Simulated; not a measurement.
TaAs:
```cif
data_AsTa
_chemical_formula_sum 'Ta1 As1'
_space_group_name_H-M_alt 'P 1'
_space_group_IT_number 1
_cell_length_a 3.17893
_cell_length_b 3.17893
_cell_length_c 3.17893
_cell_angle_alpha 90.000
_cell_angle_beta 90.000
_cell_angle_gamma 90.000
loop_
_space_group_symop_operation_xyz
  'x, y, z'
loop_
_atom_site_label
_atom_site_type_symbol
_atom_site_fract_x
_atom_site_fract_y
_atom_site_fract_z
_atom_site_occupancy
Ta1 Ta 0.00000 0.00000 0.00000 1
As1 As 0.50000 0.50000 0.50000 1
```

Relaxed with PBEsol.

Decompose the optical modes at the zone centre into irreducible representations, and say which are infrared and Raman allowed.

Point group m-3m: Γ_opt = T1u. Infrared: T1u. Raman: none.

Assign frequencies (DFPT, the unnamed program at the PBEsol level (PAW)).

T1u 165 cm⁻¹.

Space group Pm-3m (CsCl type). A made-up cell: these elements were put on the sites of a structure type; neither database checked (COD, Materials Project) lists it. It is not the phase usual at ambient conditions (space group No. 109). Symmetry was held in the PBEsol relaxation; of distortions, only those at the zone centre were tested. The run is not spin-polarised. As this level gives no gap, phonon frequencies hold no LO–TO term and depend on the k-mesh and smearing (Fermi–Dirac, 0.1 eV here). Spin–orbit coupling is left out wherever it is not named.

Potentials: the earlier of the program's two PAW sets. The files were generated under PBE; for other functionals the program regenerates the frozen cores, and for LDA and PBEsol the local potential too.
